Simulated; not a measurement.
Geometry optimisation: input, command and trajectory.

```yaml
crystal:
  lattice:
    - [3.8889572508, 2.2452905156, 3.4656402023]
    - [-3.8889572508, 2.2452905156, 3.4656402023]
    - [0.0, -4.4905810312, 3.4656402023]
  atoms:
    - { symbol: Bi, position: [0.2701135826, 0.2701135826, 0.2701135826] }
    - { symbol: Bi, position: [0.7298864174, 0.7298864174, 0.7298864174] }
    - { symbol: P, position: [0.8019362786, 0.2384703031, 0.8019362786] }
    - { symbol: P, position: [0.8019362786, 0.8019362786, 0.2384703031] }
    - { symbol: P, position: [0.2384703031, 0.8019362786, 0.8019362786] }
    - { symbol: P, position: [0.1980637214, 0.7615296969, 0.1980637214] }
    - { symbol: P, position: [0.7615296969, 0.1980637214, 0.1980637214] }
    - { symbol: P, position: [0.1980637214, 0.1980637214, 0.7615296969] }
basis:
  ecutwfc: 420
kpoints:
  mp_grid: { grid: [6, 6, 6] }
hamiltonian:
  xc: pbesol
scf:
  occupations: { method: gaussian, width: 0.01 }
output:
  forces: true
  stress: true
  eigenvalues: true
relax:
  adjacent_minimum: "off"
  f_tol: 0.01
  max_steps: 60
  cell: { stress_tol: 0.1 }
```

```bash
dft run input.yaml --threads 2 --pin off --max-ram 5120MiB --backend cpu --events-out ev --progress --plain --runs-dir out
```

Computed with an electronic-structure code, DFT PBEsol, scalar-relativistic, plane waves, PAW.

Of 7 frames 6 are shown, positions in Å and forces in eV/Å; the SCF threshold varies from step to step. Steps run on the plane waves of an earlier cell, with a Pulay correction in the pressure. The basis is chosen afresh for the last frame, the zero of the energies, and at times for earlier ones too; energy and pressure can step there, also at an unchanged geometry. Where two frames share a geometry here, they differ by under 2 meV/atom and 0.3 GPa.

```xyz
8
Lattice="3.8890 2.2453 3.4656 -3.8890 2.2453 3.4656 0.0000 -4.4906 3.4656" Properties=species:S:1:pos:R:3:forces:R:3 pbc="T T T" step=1 free_energy_over_end_meV_per_atom=0.46 pressure_GPa=-0.28
Bi    0.0000    0.0000    2.8083    0.0000    0.0000    0.0370
Bi    0.0000    0.0000    7.5886    0.0000    0.0000   -0.0370
P     2.1913   -1.2651    6.3849   -0.0001    0.0001    0.0370
P     0.0000    2.5303    6.3849    0.0000   -0.0001    0.0370
P    -2.1913   -1.2651    6.3849    0.0001    0.0001    0.0370
P    -2.1913    1.2651    4.0120    0.0001   -0.0001   -0.0370
P     2.1913    1.2651    4.0120   -0.0001   -0.0001   -0.0370
P     0.0000   -2.5303    4.0120    0.0000    0.0001   -0.0370
8
Lattice="3.8738 2.2365 3.4703 -3.8738 2.2365 3.4703 0.0000 -4.4731 3.4703" Properties=species:S:1:pos:R:3:forces:R:3 pbc="T T T" step=2 free_energy_over_end_meV_per_atom=0.28 pressure_GPa=0.16
Bi    0.0000    0.0000    2.8147    0.0000    0.0000   -0.0288
Bi    0.0000    0.0000    7.5963    0.0000    0.0000    0.0288
P     2.1779   -1.2574    6.3943    0.0072   -0.0042   -0.0071
P     0.0000    2.5148    6.3943    0.0000    0.0083   -0.0071
P    -2.1779   -1.2574    6.3943   -0.0072   -0.0042   -0.0071
P    -2.1779    1.2574    4.0167   -0.0072    0.0042    0.0071
P     2.1779    1.2574    4.0167    0.0072    0.0042    0.0071
P     0.0000   -2.5148    4.0167    0.0000   -0.0083    0.0071
8
Lattice="3.8709 2.2349 3.4844 -3.8709 2.2349 3.4844 0.0000 -4.4697 3.4844" Properties=species:S:1:pos:R:3:forces:R:3 pbc="T T T" step=3 free_energy_over_end_meV_per_atom=0.17 pressure_GPa=0.09
Bi    0.0000    0.0000    2.8144    0.0000    0.0000    0.0057
Bi    0.0000    0.0000    7.6388    0.0000    0.0000   -0.0057
P     2.1745   -1.2555    6.4230   -0.0043    0.0025    0.0010
P     0.0000    2.5109    6.4230    0.0000   -0.0049    0.0010
P    -2.1745   -1.2555    6.4230    0.0043    0.0025    0.0010
P    -2.1745    1.2555    4.0302    0.0043   -0.0025   -0.0010
P     2.1745    1.2555    4.0302   -0.0043   -0.0025   -0.0010
P     0.0000   -2.5109    4.0302    0.0000    0.0049   -0.0010
8
Lattice="3.8617 2.2295 3.5187 -3.8617 2.2295 3.5187 0.0000 -4.4591 3.5187" Properties=species:S:1:pos:R:3:forces:R:3 pbc="T T T" step=4 free_energy_over_end_meV_per_atom=0.06 pressure_GPa=-0.01
Bi    0.0000    0.0000    2.8248    0.0000    0.0000    0.0147
Bi    0.0000    0.0000    7.7312    0.0000    0.0000   -0.0147
P     2.1645   -1.2497    6.4927   -0.0105    0.0061   -0.0066
P     0.0000    2.4993    6.4927    0.0000   -0.0121   -0.0066
P    -2.1645   -1.2497    6.4927    0.0105    0.0061   -0.0066
P    -2.1645    1.2497    4.0633    0.0105   -0.0061    0.0066
P     2.1645    1.2497    4.0633   -0.0105   -0.0061    0.0066
P     0.0000   -2.4993    4.0633    0.0000    0.0121    0.0066
8
Lattice="3.8538 2.2250 3.5347 -3.8538 2.2250 3.5347 0.0000 -4.4500 3.5347" Properties=species:S:1:pos:R:3:forces:R:3 pbc="T T T" step=5 free_energy_over_end_meV_per_atom=0.03 pressure_GPa=0.03
Bi    0.0000    0.0000    2.8302    0.0000    0.0000    0.0134
Bi    0.0000    0.0000    7.7738    0.0000    0.0000   -0.0134
P     2.1568   -1.2453    6.5244   -0.0108    0.0062   -0.0057
P     0.0000    2.4905    6.5244    0.0000   -0.0124   -0.0057
P    -2.1568   -1.2453    6.5244    0.0108    0.0062   -0.0057
P    -2.1568    1.2453    4.0796    0.0108   -0.0062    0.0057
P     2.1568    1.2453    4.0796   -0.0108   -0.0062    0.0057
P     0.0000   -2.4905    4.0796    0.0000    0.0124    0.0057
8
Lattice="3.8519 2.2239 3.5396 -3.8519 2.2239 3.5396 0.0000 -4.4478 3.5396" Properties=species:S:1:pos:R:3:forces:R:3 pbc="T T T" step=7 free_energy_over_end_meV_per_atom=0.00 pressure_GPa=0.01
Bi    0.0000    0.0000    2.8347    0.0000    0.0000   -0.0025
Bi    0.0000    0.0000    7.7840    0.0000    0.0000    0.0025
P     2.1548   -1.2441    6.5338   -0.0037    0.0021   -0.0062
P     0.0000    2.4881    6.5338    0.0000   -0.0043   -0.0062
P    -2.1548   -1.2441    6.5338    0.0037    0.0021   -0.0062
P    -2.1548    1.2441    4.0849    0.0037   -0.0021    0.0062
P     2.1548    1.2441    4.0849   -0.0037   -0.0021    0.0062
P     0.0000   -2.4881    4.0849    0.0000    0.0043    0.0062
```

The run took 62 s on 2 threads of Intel(R) Xeon(R) Platinum 8259CL CPU @ 2.50GHz (Skylake/Cascade Lake), with other jobs on the host, peak memory 0.6 GiB.

Spin–orbit coupling is left out, which can shift energies with elements as heavy as these.